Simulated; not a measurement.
Input:

Input:
```yaml
crystal:
  lattice:
    - [3.9535405003, 0.0, 0.0]
    - [0.0, 3.9535405003, 0.0]
    - [0.0, 0.0, 3.9535405003]
  atoms:
    - { symbol: K, position: [0.0, 0.0, 0.0] }
    - { symbol: Nb, position: [0.5, 0.5, 0.5] }
    - { symbol: O, position: [0.0, 0.5, 0.5] }
    - { symbol: O, position: [0.5, 0.5, 0.0] }
    - { symbol: O, position: [0.5, 0.0, 0.5] }
kpoints:
  mp_grid: { grid: [7, 7, 7] }
hamiltonian:
  xc: lda
  pseudopotentials: { kind: paw }
scf:
  occupations: { method: fixed }
elastic: { mode: relaxed_ion, stencil: two_point, amplitude: 0.005, f_tol: 0.0005 }
```

Output (shortened):

```
Pseudopotential: K, paw, valence charge 9
Pseudopotential: Nb, paw, valence charge 13
Pseudopotential: O, paw, valence charge 6
Functional definition: SPW92
Crystal: 5 atoms, lattice volume = 61.796 Å³
Basis set: ecut = 420 eV, 1213 PW (Γ)
Bands: 25, of which v1, the nominal top of the filled ones, is band 20 counted from 1 (19 counted from 0)
Symmetry: 48 space group operations
Space group: Pm-3m (ITA 221), of the structure as read, at distance tolerance 4.0e-5 Å
k-points: 20 of 343
SCF 1 converged in 11 iterations: F = -7610.290298 eV  dr2 = 1.32e-14
Crystal: 5 atoms, lattice volume = 61.487 Å³
Symmetry: 16 space group operations
k-points: 40 of 343
SCF 2 converged in 10 iterations: F = -7610.288069 eV  dr2 = 1.02e-14
Crystal: 5 atoms, lattice volume = 62.105 Å³
Basis set: ecut = 420 eV, 1221 PW (Γ)
SCF 3 converged in 8 iterations: F = -7610.288224 eV  dr2 = 7.19e-14
Crystal: 5 atoms, lattice volume = 61.795 Å³
Symmetry: 8 space group operations
k-points: 64 of 343
SCF 4 converged in 10 iterations: F = -7610.289868 eV  dr2 = 2.72e-14
Crystal: 5 atoms, lattice volume = 61.795 Å³
SCF 5 converged in 8 iterations: F = -7610.289868 eV  dr2 = 5.05e-15
SCF converged after 11 iterations
Free energy (F): -7610.290298 eV
Harris-Foulkes:  -7610.290298 eV  (|F-HF|=2.73e-12)
Internal energy: -7610.290298 eV  (E = F + TS)
E sigma→0 (E₀):  -7610.290298 eV
Fermi energy:    8.470407 eV
--- Per-component energies (eV) ---
  E_band       = -212.264714
  E_kinetic    = 1174.709986
  E_local      = -2335.400797  (includes V_loc(G=0)·N_el)
  E_nonlocal   = 283.367472
  E_hartree    = 786.626980
  E_xc         = -526.966953
  E_vxc        = -658.492139  (∫ρ·V_xc dr)
  E_paw        = -4147.465813  (= ΣΔE_a)
  E_vpaw       = -249.710622  (= ΣTr[D̂ρ^β])
  E_aug_tail   = 0.007429  (compensation charges beyond the density's cutoff)
  E_ewald      = -2846.142560
  E_core_change = 0.973959  (= ΣΔE_core)
  E_smearing   =  0.000000  (= −TS)
  E_closure    =  0.000000  (closes the sum)
  Σ components = -7610.290298   (vs F -7610.290298, Δ=0.00e0)
--- Forces (eV/Å), atoms counted from 1 ---
  atom   1  K      0.00000000     0.00000000     0.00000000
  atom   2  Nb     0.00000000     0.00000000     0.00000000
  atom   3  O      0.00000000     0.00000000     0.00000000
  atom   4  O      0.00000000     0.00000000     0.00000000
  atom   5  O      0.00000000     0.00000000     0.00000000
  max |Σ_I F_I| component: 0.0 eV/Å
--- Stress (GPa, compression-positive) ---
       -0.007936       0.000000       0.000000
        0.000000      -0.007936       0.000000
        0.000000       0.000000      -0.007936
  P = ⅓ Tr σ = -0.0079 GPa (-0.079 kbar)
--- Band table (eV; the first three rows and the last of 20) ---
  k-point 0: bands = ["-45.9793", "-22.1813", "-22.1813", "-22.1813", "-18.3633", "-8.4589", "-8.0092", "-8.0092", "-2.1283", "-2.1283", "-2.1283", "6.3023", "6.3023", "6.3023", "7.3898", "7.3898", "7.3898", "7.8880", "7.8880", "7.8880", "10.0852", "10.0852", …
  k-point 1: bands = ["-45.9788", "-22.2121", "-22.1802", "-22.1802", "-18.3561", "-8.4191", "-8.0041", "-7.8676", "-2.1204", "-2.1204", "-2.0944", "5.8271", "6.2490", "6.2490", "7.0640", "7.0640", "7.2867", "7.3045", "7.7938", "7.7938", "10.1101", "10.7285", …
  k-point 2: bands = ["-45.9778", "-22.2799", "-22.1776", "-22.1776", "-18.3401", "-8.4248", "-7.9924", "-7.4132", "-2.1024", "-2.1024", "-2.0175", "4.5147", "6.0796", "6.0796", "6.5687", "6.5687", "6.6591", "7.0696", "7.7205", "7.7205", "10.1673", "11.9052", …
  k-point 19: bands = ["-45.9723", "-22.3166", "-22.3163", "-22.3163", "-18.2961", "-6.9843", "-6.9400", "-6.9400", "-2.4129", "-2.4129", "-2.3608", "3.1946", "3.1946", "4.1065", "4.4819", "4.5727", "4.5727", "8.4163", "8.4163", "8.4704", "13.9693", …
--- Elastic constants: 2 strain directions × 2 members + reference (group order 48) ---
  dense FFT box of the reference and of every strained cell: 27×27×27
  strains applied: 11, 23; error gains: componentwise 1.00 (the most a stress slope's error grows in a printed constant), spectral 1.73 (1 for all six strains …
  C = ∂σ_k/∂η_j (tension-positive GPa; Voigt order 11 22 33 23 13 12):
       453.470     81.273     81.273      0.000      0.000      0.000
        81.273    453.470     81.273      0.000      0.000      0.000
        81.273     81.273    453.470      0.000      0.000      0.000
         0.000      0.000      0.000     95.700      0.000      0.000
         0.000      0.000      0.000      0.000     95.700      0.000
         0.000      0.000      0.000      0.000      0.000     95.700
  reference stress σ⁰ (GPa):      0.008      0.008      0.008      0.000      0.000      0.000
  moduli (Voigt/Reuss/Hill, GPa): K = 205.34/205.34/205.34   G = 131.86/118.78/125.32   E = 312.40   ν = 0.246
  mechanically stable: yes (min eigenvalue of sym C = 95.70 GPa)
  strain η (Voigt 11):  stress-route row diagonal C_11 = 453.47 GPa, energy-path curvature d²(F+E_count+ΔE)/dδ²/Ω₀ = 453.28 GPa
         δ    σ_11 (GPa)             F (eV)   n_scf  n_hpsi   n_pw
    -5.000e-3      -2.3187       -7610.2880695      10   19910   1223   relax 0 steps, max|allowed force component| 0.0 eV/Å
     5.000e-3       2.2160       -7610.2882239       8   17618   1235   relax 0 steps, max|allowed force component| 0.0 eV/Å
  strain η (Voigt 23):  stress-route row diagonal C_44 = 95.70 GPa, energy-path curvature d²(F+E_count+ΔE)/dδ²/Ω₀ = 96.02 GPa
         δ    σ_23 (GPa)             F (eV)   n_scf  n_hpsi   n_pw
    -5.000e-3      -0.4785       -7610.2898684      10   31784   1229   relax 0 steps, max|allowed force component| 0.0 eV/Å
     5.000e-3       0.4785       -7610.2898684       8   26457   1229   relax 0 steps, max|allowed force component| 0.0 eV/Å
```

Cost: very roughly 23 core-seconds on shared cores.

This is a known high-temperature phase of the composition, computed here at zero pressure and temperature. Symmetry was held in the LDA relaxation. At this level the phase is dynamically unstable (imaginary phonons). The run is not spin-polarised. Scalar-relativistic: spin–orbit coupling is off unless named, which matters more the heavier the elements.

Potentials: the later of the program's two PAW sets.

The program is a plane-wave DFT code.
